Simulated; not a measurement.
V$_{3}$Si:
```
CELL_PARAMETERS angstrom
      0.00000     2.93024     2.93024
      2.93024     0.00000     2.93024
      2.93024     2.93024     0.00000
ATOMIC_POSITIONS crystal
  Si 0.00000 0.00000 0.00000
  V  0.50000 0.50000 0.50000
  V  0.25000 0.25000 0.25000
  V  0.75000 0.75000 0.75000
```
The run is spin-polarised, started ferromagnetic. It ended with a small total moment of 0.35 μB per cell: the V atoms at 0.25 and 0.75 carry about 0.20 μB each, the V atom at 0.5 about 0.05 μB the other way.

Relaxed with PBEsol. Special points in fractions of this cell's reciprocal vectors: Γ (0.000, 0.000, 0.000); X (0.500, 0.000, 0.500); U (0.625, 0.250, 0.625); K (0.375, 0.375, 0.750); L (0.500, 0.500, 0.500); W (0.500, 0.250, 0.750).

Q: List the band energies nearest the Fermi level at these points for PBEsol (plane waves, PAW).

A: In eV from the Fermi level; about four levels below and three above (degenerate sets whole), none deeper than 8.9 eV; points with the same levels are listed once.

```tsv
k	below	above
Γ ↑	-3.06 -3.06 -0.80 -0.80 -0.80	1.59 1.59 1.59
X ↑	-2.25 -2.25 -1.18 -1.16 -1.16	0.28 0.59 0.59
U ↑	-1.33 -0.80 -0.58 -0.02	0.16 0.66 1.37
L ↑	-1.35 -1.35 -1.35 -0.93 -0.93	0.08 0.10 0.10
W ↑	-1.33 -1.33 -0.91 -0.33 -0.33	0.17 0.77 1.64
Γ ↓	-2.99 -2.99 -0.78 -0.78 -0.78	1.74 1.74 1.74
X ↓	-2.20 -2.20 -1.09 -1.09 -1.06	0.26 0.72 0.72
U ↓	-1.37 -1.26 -0.74 -0.46	0.08 0.27 0.80
L ↓	-1.29 -1.29 -1.28 -0.83 -0.83	0.20 0.24 0.24
W ↓	-1.26 -1.26 -0.85 -0.21 -0.21	0.26 0.92 1.65
```

Space group Fm-3m. A made-up cell: these elements were put on the sites of a structure type; neither database checked (COD, Materials Project) lists it. COD files the formula under space group No. 223. Whether it is the stable phase at ambient conditions was not checked. The cell was relaxed with PBEsol under the symmetry of its start; its stability against distortions is not shown here. Spin order of the final state: weakly ferrimagnetic, from a ferromagnetic start, the only one run; not a proven ground state. The small moment, and with it the spin splitting, depends on the k-mesh: 0.28 μB per cell at 10×10×10, 0.35 at the 12×12×12 used here.

Potentials: the later of the program's two PAW sets.
